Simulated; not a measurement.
AlInSb2 (R3m) from a database structure at its r2SCAN geometry. One HSE06 run serves as the base. The settings are then varied one at a time, some on purpose to values that make no sense. Doubtful ones may also carry a cap on iterations. All numbers are computed, and spin polarisation is off unless an edit sets a moment.

Base input:
```yaml
crystal:
  lattice:
    - [2.2499144778, 1.2989887295, 7.3483966901]
    - [-2.2499144778, 1.2989887295, 7.3483966901]
    - [0.0, -2.5979774587, 7.3483966902]
  atoms:
    - { symbol: Al, position: [0.0003617133, 0.0003617133, 0.0003617133] }
    - { symbol: In, position: [0.4993993294, 0.4993993294, 0.4993993294] }
    - { symbol: Sb, position: [0.8794157898, 0.8794157898, 0.8794157898] }
    - { symbol: Sb, position: [0.3708231674, 0.3708231674, 0.3708231674] }
kpoints:
  mp_grid: { grid: [4, 4, 4] }
hamiltonian:
  xc: hse06
scf:
  occupations: { method: fixed }
  n_extra_bands: 5
output:
  forces: true
  stress: true
  eigenvalues: true
```

Base results:
```
Basis set: ecut = 420 eV, 2503 PW (Γ), FFT grids on a1−a3, a2−a3, a3
Symmetry: 6 space group operations
Space group: R3m (ITA 160)
k-points: 13 of 64 (time reversal used)
Exchange kernel: α = 0.2500, screened, ω = 0.2079 Å⁻¹, Wigner–Seitz truncation, v(0) = 1042.6729 eV·Å³, q-mesh 4×4×4
hybrid SCF converged: 2 outer / 12 inner (+5 warm-up)
Free energy (F): -19117.871188 eV
Fermi energy:    6.329387 eV
--- Forces (eV/Å), atoms counted from 1 ---
  atom   1  Al      0.00000      0.00000    -0.01122
  atom   2  In      0.00000      0.00000      0.00991
  atom   3  Sb      0.00000      0.00000      0.00120
  atom   4  Sb      0.00000      0.00000      0.00015
--- Stress (GPa, compression-positive) ---
        0.059483       0.000000       0.000000
        0.000000       0.059483       0.000000
        0.000000       0.000000      -0.469450
  P = ⅓ Tr σ = -0.1168 GPa (-1.168 kbar)
```
The gap over this mesh is 1.103 eV.

Run as `dft run input.yaml --threads 4 --pin off --max-ram 4608MiB --backend cpu --events-out ev --progress --plain --runs-dir out`. It took 78 s on 4 threads of Arm Neoverse N1, on a shared host; peak host memory 2.3 GiB.

Question: What happens with this change?
```yaml
hamiltonian:
  xc: { exchange: pbe, correlation: pbe, exx: { coeff: 0.4, omega: 0.5 } }
```

Answer: That is 40 % exact exchange, screened with ω = 0.5 1/Å, against HSE06's 25 % screened at 0.208 1/Å. The mean stress moves by +0.2 GPa and the gap on the mesh by -0.145 eV (to 0.958). Totals of different functionals aren't comparable.
```
Exchange kernel: α = 0.4000, screened, ω = 0.5000 Å⁻¹, Wigner–Seitz truncation, v(0) = 180.9513 eV·Å³, q-mesh 4×4×4
hybrid SCF converged: 3 outer / 16 inner (+5 warm-up)
Free energy (F): -19125.156220 eV
Fermi energy:    6.427873 eV
--- Forces (eV/Å), atoms counted from 1 ---
  atom   1  Al      0.00000      0.00000    -0.01119
  atom   2  In      0.00000      0.00000      0.00931
  atom   3  Sb      0.00000      0.00000      0.01607
  atom   4  Sb      0.00000      0.00000    -0.01418
--- Stress (GPa, compression-positive) ---
        0.246171       0.000000       0.000000
        0.000000       0.246171       0.000000
        0.000000       0.000000      -0.308457
  P = ⅓ Tr σ = 0.0613 GPa (0.613 kbar)
```

Question: Predict the outcome of this edit.
```yaml
scf:
  exx: { ecutfock_ratio: 4 }
```

Answer: Energy, stress and gap stay within 1 meV an atom, 0.1 GPa and 0.005 eV of the base. The run repeats the base's digit for digit, so the setting changed nothing in it.

Question: Predict the outcome of this edit.
```yaml
hamiltonian:
  xc: { exchange: pbe, correlation: pbe, exx: { coeff: 0.4 } }
```

Answer: That is 40 % exact exchange, at all ranges, against HSE06's 25 % screened at 0.208 1/Å. The mean stress moves by -1.1 GPa and the gap on the mesh by +1.493 eV (to 2.596). Totals of different functionals aren't comparable.
```
hybrid SCF converged: 3 outer / 17 inner (+5 warm-up)
Free energy (F): -19122.448294 eV
Fermi energy:    5.569792 eV
--- Forces (eV/Å), atoms counted from 1 ---
  atom   1  Al      0.00000      0.00000    -0.02699
  atom   2  In      0.00000      0.00000      0.02856
  atom   3  Sb      0.00000      0.00000    -0.05351
  atom   4  Sb      0.00000      0.00000      0.05195
--- Stress (GPa, compression-positive) ---
       -1.021568       0.000000       0.000000
        0.000000      -1.021568       0.000000
        0.000000       0.000000      -1.482111
  P = ⅓ Tr σ = -1.1751 GPa (-11.751 kbar)
```

Question: The input is altered as follows. How does the run end?
```yaml
hamiltonian:
  xc: { exchange: pbe, correlation: pbe, exx: { coeff: -0.2, omega: 0.3 } }
```

Answer: It is rejected at once.
```
Error: invalid value for `hamiltonian.xc.exx.coeff`: must be finite and in (0, 1]; got -0.2
```

No spin-orbit coupling is included; it can move band edges with weight on the heavy atoms by tenths of an eV.

The stress of a hybrid is loosely converged in these runs.
